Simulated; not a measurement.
CdTe:
```xyz
2
Lattice="0.0000 3.0108 3.0108 3.0108 0.0000 3.0108 3.0108 3.0108 0.0000" Properties=species:S:1:pos:R:3 pbc="T T T"
Cd     0.0000     0.0000     0.0000
Te     3.0108     3.0108     3.0108
```

Relaxed with PBE+D3(BJ). Special points in fractions of this cell's reciprocal vectors: Γ (0.000, 0.000, 0.000); X (0.500, 0.000, 0.500); U (0.625, 0.250, 0.625); K (0.375, 0.375, 0.750); L (0.500, 0.500, 0.500); W (0.500, 0.250, 0.750).

Problem. List the band energies nearest the Fermi level at these points for plane-wave PAW PBE+D3(BJ) with spin–orbit coupling.

Solution. In eV from the Fermi level; about four levels below and three above (degenerate sets whole), none deeper than 8.9 eV; points with the same levels are listed once.

| k | below | above |
|---|---|---|
| Γ | -0.26 -0.26 -0.26 -0.26 | 0.51 0.51 7.11 7.11 7.11 7.11 |
| X | -2.02 -2.02 -1.32 -1.32 | 4.17 4.17 8.97 8.97 |
| U | -3.82 -3.82 -1.60 -1.60 | 0.70 0.70 5.47 5.47 |
| L | -5.41 -5.41 -0.38 -0.38 | 0.20 0.20 2.66 2.66 |
| W | -3.42 -3.42 -3.32 -3.32 | 2.41 2.41 4.74 4.74 |

Space group Fm-3m (rock salt). This is a known high-pressure phase of the composition, computed here at zero pressure and temperature. The PBE+D3(BJ) relaxation kept the symmetry of its start; whether a distortion lowers the energy is not shown. The volume moved by -15 % from the start of the relaxation.

Potentials: the later of the program's two PAW sets.
